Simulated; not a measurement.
N:
```xyz
4
Lattice="4.4916 0.0000 0.0000 0.0000 4.4916 0.0000 0.0000 0.0000 5.7727" Properties=species:S:1:pos:R:3 pbc="T T T"
N      4.1028     4.1028     0.0000
N      0.3888     0.3888     0.0000
N      2.6347     1.8570     2.8863
N      1.8570     2.6347     2.8863
```

Relaxed with PBEsol. Special points in fractions of this cell's reciprocal vectors: Γ (0.000, 0.000, 0.000); X (0.000, 0.500, 0.000); M (0.500, 0.500, 0.000); Z (0.000, 0.000, 0.500); R (0.000, 0.500, 0.500); A (0.500, 0.500, 0.500).

Task: List the band energies nearest the valence-band maximum at these points for the unnamed program at the PBEsol level (PAW).

Result: In eV from the valence-band maximum; about four levels below and three above (degenerate sets whole), none deeper than 8.9 eV; points with the same levels are listed once.

```json
[
 {"k": "Γ", "below": "-1.46 -1.46 -1.40 -0.54 -0.07", "above": "7.42 8.03 8.24 8.24"},
 {"k": "X", "below": "-1.55 -1.55 -1.55 -1.55 -0.13 -0.13", "above": "8.09 8.09 8.11 8.11"},
 {"k": "M", "below": "-1.53 -1.53 -0.01 -0.01", "above": "7.98 7.98 8.58 8.58"},
 {"k": "Z", "below": "-1.46 -1.46 -0.26 -0.26", "above": "7.72 7.72 8.23 8.23"},
 {"k": "R", "below": "-1.45 -1.45 -0.14 -0.14", "above": "7.85 7.85 8.31 8.31"},
 {"k": "A", "below": "-1.54 -1.54 0.00 0.00", "above": "7.96 7.96 8.58 8.58"}
]
```

Space group P4_2/mnm. The first step of the workflow began from a Materials Project structure, measured or hypothetical; the Crystallography Open Database copy checked does not list it. It is not the usual solid phase (space group No. 205). The PBEsol relaxation kept the symmetry of its start; its stability against distortions is not shown here. The substance is a gas or liquid at ambient conditions. A crystal of weakly bound molecules computed without a dispersion correction: the cell and the soft elastic constants depend strongly on that.

Potentials: the later of the program's two PAW sets.
